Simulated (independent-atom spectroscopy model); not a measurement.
Model calculation of the refractive index n = 1 − δ + i β from Henke atomic scattering factors, independent atoms; the tables cover 30 eV to 30 keV.

The intended calculation: YbSi₂Ru₂, density 8.843 g/cm³, photon energy 1486.7 eV.

Task: This was typed. What does the program do?

```yaml
formula: YbSi2Ru2
density: 8.843   # g/cm3
photon_energy: 1.4867   # eV
```

Result: It refuses the input: photon energy outside the tables. The energy was typed in keV where eV is read. The sound input gives δ = 4.863e-04 and β = 1.016e-04.
